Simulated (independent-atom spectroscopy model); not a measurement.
Model calculation of the specular X-ray reflectivity by Parratt recursion with Névot-Croce roughness and Henke factors; no beam divergence or background; θ is the grazing angle of incidence, not 2θ. Photon energy 8047.8 eV (λ = 1.5406 Å).

Q: A film of Sn lies on MgO (density 3.58 g/cm³, roughness 0.32 nm). What thickness, density and surface roughness give this curve?

```csv
θ (°),log₁₀ R
0.07,-0.02
0.09,-0.03
0.11,-0.03
0.13,-0.04
0.15,-0.05
0.17,-0.06
0.19,-0.07
0.21,-0.08
0.23,-0.09
0.25,-0.11
0.27,-0.13
0.29,-0.16
0.31,-0.21
0.33,-0.32
0.35,-0.56
0.37,-0.78
0.39,-1.04
0.41,-1.11
0.43,-1.38
0.45,-1.49
0.47,-1.48
0.49,-1.75
0.51,-1.92
0.53,-1.80
0.55,-1.94
0.57,-2.28
0.59,-2.22
0.61,-2.12
0.63,-2.33
0.65,-2.69
0.67,-2.52
0.69,-2.42
0.71,-2.65
0.73,-3.05
0.75,-2.83
0.77,-2.69
0.79,-2.90
0.81,-3.37
0.83,-3.18
0.85,-2.95
```

A: The curve was made with thickness 47.9 nm, density 6.47 g/cm³ and roughness 0.9 nm. In a fit the fringe spacing fixes the thickness, the fringe contrast, and the critical angle where the film's is the higher one, the density, and the decay at high angle the roughness. Three successive clear minima on this grid, from 0.65° to 0.81°, give λ/(2Δsin θ) ≈ 55 nm without a refraction correction.
